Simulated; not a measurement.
# Structure search for InGaN

Theory: DFT PBE, scalar-relativistic, plane waves, PAW. Settings: cutoff 420 eV, Γ-centred meshes spaced at most about 0.3 Å⁻¹, and about 0.25 Å⁻¹ or finer for metals (2π included), Gaussian smearing. Spin is collinear in cells that carry moments; the others ran without spin or lost their moments.

The zero of energy is the elements' standard structures at the same level (N₂ as a molecule); no fitted shifts are applied.

These are static total energies at zero pressure. Larger cells and other orderings weren't all tried, so the list isn't exhaustive. Weakly bound directions are ill-defined at this level, which has no dispersion term (Cmcm, P6_3/mmc, P6mm), and this can change margins and order among such cells. In P4/mmm at 16.8 Å³/atom, P4/mmm at 18.5 Å³/atom, P6mm an odd number of electrons in the primitive cell allows no gap without spin; a larger cell or a magnetic state could open one. Another magnetic order may lie lower.

Invented guesses were relaxed alike, and ends that match in structure, energy and magnetic state were merged. ΔE counts from the first row. Coordination counts N atoms around Ga and In (those within 1.25 times the shortest such distance or 1.15 times the sum of covalent radii, 1.27 where that leaves under three; the shortest distance is added where it exceeds 1.18 times the sum of covalent radii). The ends were matched against large subsets of the Crystallography Open Database and the Materials Project, so a missing match doesn't prove that a structure is unreported.

```csv
#,reached from,type and space group,atoms,Å³/atom,coordination,ΔE (meV/atom),gap on mesh (eV),moments,in databases
1,random cell,P4/mmm (No. 123),3,16.8,"In 2 from 2.9 Å, Ga 4",0,0.00,none,no match
2,CsCuO type (Cmcm),Cmcm (No. 63),6,19.7,"In 1, Ga 2",92,0.00,none,no match
3,random cell,P4/mmm (No. 123),3,18.5,"In 8 from 3.9 Å, Ga 4",112,0.00,none,no match
4,BaAgSb type (P6_3/mmc),P6_3/mmc (No. 194),6,21.5,"In 3, Ga 6 from 3.6 Å",263,0.00,none,no match
5,random cell,P6mm (No. 183),3,25.0,"In 1, Ga 1",700,0.00,none,no match
6,CaCuGe type (P-6m2),P-6m2 (No. 187),3,18.7,"In 6 from 3.1 Å, Ga 6 from 3.1 Å",1117,0.00,"parallel, 1.2 μB",no match
```

The lowest: Space group P4/mmm (No. 123), tetragonal, a = 2.949 Å, c = 5.810 Å. In has 2 N at 2.91 Å and 4 In at 2.95 Å; around Ga lie 4 N at 2.09 Å and 4 Ga at 2.95 Å; around N lie 4 Ga at 2.09 Å and 2 In at 2.91 Å. Its energy over the elements is +0.33 eV/atom. It can't be a ground state, since the elements alone are lower. An observed structure of this formula, if there is one, may be missing.

```cif
data_structure
_symmetry_space_group_name_H-M 'P4/mmm'
_symmetry_Int_Tables_number 123
_cell_length_a 2.9492
_cell_length_b 2.9492
_cell_length_c 5.8101
_cell_angle_alpha 90.000
_cell_angle_beta 90.000
_cell_angle_gamma 90.000
_cell_volume 50.53
loop_
_atom_site_label
_atom_site_type_symbol
_atom_site_symmetry_multiplicity
_atom_site_Wyckoff_symbol
_atom_site_fract_x
_atom_site_fract_y
_atom_site_fract_z
_atom_site_occupancy
In1 In 1 b 0.00000 0.00000 0.50000 1
Ga1 Ga 1 c 0.50000 0.50000 0.00000 1
N1 N 1 a 0.00000 0.00000 0.00000 1
```

The second: Space group Cmcm (No. 63), orthorhombic, a = 6.256 Å, b = 5.815 Å, c = 6.509 Å. In is surrounded by 1 N at 2.24 Å, 2 Ga at 3.14 Å, 2 N at 3.20 Å, 2 In at 3.29 Å and 6 Ga at 3.53 Å; around Ga lie 2 N at 1.85 Å, 2 In at 3.14 Å, 2 Ga at 3.25 Å and 6 In at 3.53 Å; around N lie 2 Ga at 1.85 Å and 1 In at 2.24 Å. Counting N atoms around Ga and In, the first has In 2 from 2.9 Å, Ga 4 and the second has In 1, Ga 2. Cells relaxed within their symmetry can be saddle points.

```
In Ga N
1.0
     3.12807   -2.90764    0.00000
     3.12807    2.90764    0.00000
     0.00000    0.00000    6.50893
In Ga N
2 2 2
Cartesian
  3.1281 -2.6816 1.6272
  3.1281 2.6816 4.8817
  3.1281 0.0000 3.2545
  3.1281 0.0000 0.0000
  3.1281 0.8894 1.6272
  3.1281 -0.8894 4.8817
```

Some candidate types were left out of the draw beforehand, so a known form may be missing.
